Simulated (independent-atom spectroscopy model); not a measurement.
**X-ray reflectivity of BaTiO₃ / CaF₂ / SiC**

Simulated: specular X-ray reflectivity by Parratt recursion with Névot-Croce roughness and Henke factors; no beam divergence or background; θ is the grazing angle of incidence, not 2θ. Photon energy 10000 eV; layers from the top.

```
 layer  density (g/cm³)  thickness (nm)  roughness of its top (nm)
BaTiO₃             5.61            52.4                       0.63
  CaF₂             2.89            14.2                       0.81
   SiC             3.21       substrate                       0.26
```

(θ (°), log₁₀ R): (0.060, -0.02), (0.070, -0.02), (0.080, -0.02), (0.090, -0.02), (0.100, -0.03), (0.110, -0.03), (0.120, -0.03), (0.130, -0.04), (0.140, -0.04), (0.150, -0.05), (0.160, -0.05), (0.170, -0.06), (0.180, -0.06), (0.190, -0.07), (0.200, -0.08), (0.210, -0.09), (0.220, -0.10), (0.230, -0.12), (0.240, -0.16), (0.250, -0.21), (0.260, -0.35), (0.270, -0.55), (0.280, -0.68), (0.290, -0.93), (0.300, -0.99), (0.310, -1.00), (0.320, -1.19), (0.330, -1.43), (0.340, -1.39), (0.350, -1.32), (0.360, -1.43), (0.370, -1.72), (0.380, -1.87), (0.390, -1.68), (0.400, -1.61), (0.410, -1.74), (0.420, -2.07), (0.430, -2.22), (0.440, -2.00), (0.450, -1.89)

The reflectivity stays below one half from 0.26° on. Away from its ends the grid shows 3 minima deeper than 0.02 in log₁₀ R, and log₁₀ R is -1.9 at 0.45°.
